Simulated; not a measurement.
**Question.** MoIr in space group Pmma (No. 51; Mo on 2e, Ir on 2f) is relaxed with DFT-PBE with PAW potentials. What lattice parameters of the conventional cell result?

**Answer.** a = 4.455 Å, b = 2.773 Å, c = 4.845 Å.

**Question.** Give the free coordinates with the occupied sites.

**Answer.** In one choice of origin and axes:

```tsv
atom	site	symmetry	x	y	z
Mo	2e	mm2	0.7500	0.0000	0.1705
Ir	2f	mm2	0.2500	0.5000	0.3249
```

The workflow started from a Materials Project entry (that database holds measured and hypothetical structures alike); the Crystallography Open Database files this formula in space group No. 51, but the cells were not matched. Its standing as an ambient phase is unchecked. Symmetry was held in the PBE relaxation; its stability against distortions is not shown here. No spin polarisation was allowed. Axis ratios of metals converge slowly with the k-mesh, so a and c are less sure than the volume. Scalar-relativistic: spin–orbit coupling is off unless named, which matters more the heavier the elements.

Potentials: the later of the program's two PAW sets.
